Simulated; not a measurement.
Al2Au:
```
CELL_PARAMETERS angstrom
      0.00000     3.00102     3.00102
      3.00102     0.00000     3.00102
      3.00102     3.00102     0.00000
ATOMIC_POSITIONS crystal
  Al 0.25000 0.25000 0.25000
  Al 0.75000 0.75000 0.75000
  Au 0.00000 0.00000 0.00000
```

Relaxed with PBEsol. Special points in fractions of this cell's reciprocal vectors: Γ (0.000, 0.000, 0.000); X (0.500, 0.000, 0.500); U (0.625, 0.250, 0.625); K (0.375, 0.375, 0.750); L (0.500, 0.500, 0.500); W (0.500, 0.250, 0.750).

Q: List the band energies nearest the Fermi level at these points for plane-wave PAW PBEsol with spin–orbit coupling.

A: In eV from the Fermi level; about four levels below and three above (degenerate sets whole), none deeper than 8.9 eV; points with the same levels are listed once.

| k | below | above |
|---|---|---|
| Γ | -5.38 -5.38 -5.38 -5.38 | 1.86 1.86 2.23 2.23 |
| X | -2.38 -2.38 -1.96 -1.96 | 1.31 1.31 2.03 2.03 |
| U | -3.37 -3.37 -1.41 -1.41 | 1.83 1.83 4.32 4.32 |
| L | -5.01 -5.01 -0.02 -0.02 | 0.58 0.58 3.22 3.22 |
| W | -3.90 -3.90 -2.20 -2.20 | 4.07 4.07 4.16 4.16 |

Space group Fm-3m (fluorite or antifluorite type). The PBEsol relaxation kept the symmetry of its start.

Potentials: the earlier of the program's two PAW sets. The files were generated under PBE; for other functionals the program regenerates the frozen cores, and for LDA and PBEsol the local potential too.
